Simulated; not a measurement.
Relaxed GeTe (alpha-GeTe type, space group R3m):

```xyz
4
Lattice="4.2266 2.4402 7.2798 -2.1133 1.2201 3.6399 0.0000 -2.4402 3.6399" Properties=species:S:1:pos:R:3 pbc="T T T"
Ge     0.0000     0.0000     2.5578
Ge     2.1133     1.2201     6.1977
Te     0.0000     0.0000     8.3620
Te     2.1133     1.2201    12.0019
```

In this cell atom 3 (Te, nearest neighbour Ge at 2.852 Å; its periodic images, 4.2 Å or more away, move with it) is moved by u·(0.707, 0.707, 0.000) + v·(0.000, 0.000, 1.000); the rest is frozen.

The numbers are results of PBE (plane waves to 420 eV, PAW, scalar-relativistic), not measurements. k mesh 4×8×8 (Γ-centred), Fermi-Dirac smearing 0.05 eV. Points where atoms come too close for the PAW data are left out (x in tables, blank in figures). As the smearing reaches across the gap at some points, energies and forces of such displacements shift with the k mesh and the smearing. Fu and Fv are the components of the force on the atom. Fu at u = 0 comes only from the periodic images, which break the threefold symmetry; a lone Te atom moved along v would feel no sideways force. GeTe was relaxed with its symmetry unable to fall. Spin-orbit coupling is left out, though Te is heavy. The last digit holds for this mesh only.

Changes of Fu (eV/Å) from the point u = 0.000 Å, v = 0.000 Å when one coordinate moves alone (two changes are said to add if the coupling is within 5 % of the smaller one, nearly so within 20 %):

```
point                      change
-------------------------  ------
u = 0.000 Å, v = -0.710 Å   0.086
u = 0.000 Å, v = -0.355 Å   0.028
u = -0.710 Å, v = 0.000 Å   4.890
u = -0.355 Å, v = 0.000 Å   1.735
u = 0.355 Å, v = 0.000 Å   -1.278
u = 0.710 Å, v = 0.000 Å   -2.641
u = 0.000 Å, v = 0.355 Å   -0.101
u = 0.000 Å, v = 0.710 Å   -0.292
```

Q: Do the two effects add at u = -0.355 Å, v = 0.355 Å? Give the computed change.

A: The sum of the single changes is 1.735 + (-0.101) = 1.634; the calculation gives 3.158, so the coupling contributes 1.524 (over 20 % of the smaller single change, not additive).

Q: Do the two effects add at u = -0.710 Å, v = 0.355 Å? Give the computed change.

A: The sum of the single changes is 4.890 + (-0.101) = 4.789; the calculation gives 9.834, so the coupling contributes 5.045 (over 20 % of the smaller single change, not additive).

(For displaced atoms, the force is minus the slope of the energy, and its curvature is a force constant, which sets phonon frequencies.)
